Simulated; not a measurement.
ZnTe (zinc blende, space group No. 216) under volume change, DFT-PBE with PAW potentials, scaled uniformly.

| V (Å³/atom) | E − E(relaxed) (meV/atom) | P (GPa) | gap on the k-mesh (eV) |
|---|---|---|---|
| 26.837 | ? | ? | ? |
| 27.722 | 16.2 | 3.10 | 1.37 |
| 28.607 | 3.8 | 1.42 | 1.22 |
| 29.492 | 0.0 | 0.00 | 1.08 |
| 30.377 | 3.4 | -1.19 | 0.94 |
| 31.261 | 12.8 | -2.20 | 0.82 |
| 32.146 | ? | ? | ? |

Question: Fill in the missing entries.

Answer: 
- 26.837, E − E(relaxed) (meV/atom): 38.6
- 26.837, P (GPa): 5.09
- 26.837, gap on the k-mesh (eV): 1.53
- 32.146, E − E(relaxed) (meV/atom): 27.4
- 32.146, P (GPa): -3.05
- 32.146, gap on the k-mesh (eV): 0.70

Question: What does a third-order Birch–Murnaghan fit give for V₀, B₀ and B′?

Answer: V₀ = 29.49 Å³/atom, B₀ = 43.2 GPa, B′ = 4.7.

Question: How does the gap respond to pressure near equilibrium?

Answer: dE_g/d ln V ≈ -4.5 eV, so dE_g/dP = −(dE_g/d ln V)/B₀ ≈ 110 meV/GPa (for the gap sampled on this mesh).

Space group F-43m (zinc blende). The cell was relaxed with PBE under the symmetry of its start; of distortions, only those at the zone centre were tested. Spin–orbit coupling is left out wherever it is not named.

Potentials: the later of the program's two PAW sets.
